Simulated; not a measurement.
## ScIr: course of a relaxation

Computed with DFT PBEsol, scalar-relativistic, plane waves, PAW. (420 eV cutoff, 16×16×16 k-mesh, Gaussian smearing of 0.10 eV, no spin polarisation)

What was changed: uniaxial strain along c, with a, b and atoms relaxed: -2.0 %.

Spin–orbit coupling is left out, which can shift energies with elements as heavy as these.

Command:

```bash
dft run input.yaml --threads 1 --pin off --max-ram 2560MiB --backend cpu --events-out ev --progress --plain --runs-dir out
```

Input:

```yaml
crystal:
  lattice:
    - [3.2047693272, 0.0, 0.0]
    - [0.0, 3.2047693272, 0.0]
    - [0.0, 0.0, 3.1250486972]
  atoms:
    - { symbol: Sc, position: [0.5, 0.5, 0.5] }
    - { symbol: Ir, position: [0.0, 0.0, 0.0] }
basis:
  ecutwfc: 420
kpoints:
  mp_grid: { grid: [16, 16, 16] }
hamiltonian:
  xc: pbesol
scf:
  occupations: { method: gaussian, width: 0.1 }
output:
  forces: true
  stress: true
  eigenvalues: true
relax:
  adjacent_minimum: "off"
  f_tol: 0.008
  max_steps: 40
  cell: { stress_tol: 0.015, fix: [c, angles] }
```

F is the free energy. Steps run on the plane waves of an earlier cell, but the last one, and at times one on the way, on a freshly chosen basis, so a repeated geometry can differ a little in energy. The held parts of the cell keep their stress, so P needn't end at zero.

Steps:

```tsv
step	F − F(1) (eV)	largest force component (eV/Å)	V (Å³/atom)	P (GPa)
1	0.0000	0.000	16.048	1.98
2	0.0005	0.000	16.226	-0.07
3	-0.0004	0.000	16.123	1.10
4	-0.0005	0.000	16.123	1.10
```

Relaxed structure:

```cif
data_structure
_symmetry_space_group_name_H-M 'P 1'
_symmetry_Int_Tables_number 1
_cell_length_a 3.2123
_cell_length_b 3.2123
_cell_length_c 3.1250
_cell_angle_alpha 90.000
_cell_angle_beta 90.000
_cell_angle_gamma 90.000
_cell_volume 32.25
loop_
_atom_site_label
_atom_site_type_symbol
_atom_site_fract_x
_atom_site_fract_y
_atom_site_fract_z
_atom_site_occupancy
Sc1 Sc 0.50000 0.50000 0.50000 1
Ir1 Ir 0.00000 0.00000 0.00000 1
```

Symmetry: P4/mmm, No. 123, tetragonal system. Conventional cell: a = 3.212 Å, b = 3.212 Å, c = 3.125 Å, α = 90.00°, β = 90.00°, γ = 90.00°. Sc (site symmetry 4/mmm) has 8 Ir at 2.76 Å and 6 Sc at 3.13 to 3.21 Å as nearest neighbours. Ir (site symmetry 4/mmm) has 8 Sc at 2.76 Å and 6 Ir at 3.13 to 3.21 Å as nearest neighbours.

The run converged. The run took 57 s on 1 thread of Arm Neoverse V1 (shared host), peak memory 0.49 GiB.